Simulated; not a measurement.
This cell of PbSe (space group Cmcm) is off equilibrium:

```
CELL_PARAMETERS angstrom
      2.08298    -5.84254     0.00000
      2.08298     5.84254     0.00000
      0.00000     0.00000     4.31868
ATOMIC_POSITIONS crystal
  Pb 0.62309 0.37691 0.75000
  Pb 0.37691 0.62309 0.25000
  Se 0.86278 0.13722 0.75000
  Se 0.13722 0.86278 0.25000
```

All values below come from r2SCAN+rVV10 (plane waves to 500 eV, PAW, scalar-relativistic). k mesh 8×8×8 (Γ-centred), Fermi-Dirac smearing 0.05 eV. E stands for the smeared free energy. Compression counts positive. PbSe was relaxed with its symmetry unable to fall. Spin-orbit coupling is left out, though Pb is heavy. This structure of PbSe comes from the Materials Project and wasn't matched to a measured cell, so whether it has been observed is unchecked; the measured ambient cells at hand have space group No. 225.

What is the stress tensor (GPa)?


```
   4.51     0.00     0.00
   0.00     2.76     0.00
   0.00     0.00     4.65
```
The pressure, a third of the trace, is 3.97 GPa.

It is the relaxed cell scaled evenly to V/V₀ = 0.925, atoms relaxed where free. What is its energy relative to the relaxed cell?

24.3 meV/atom.

(A scan under strain: stresses follow from slopes of the energy per volume, elastic moduli from its curvatures.)
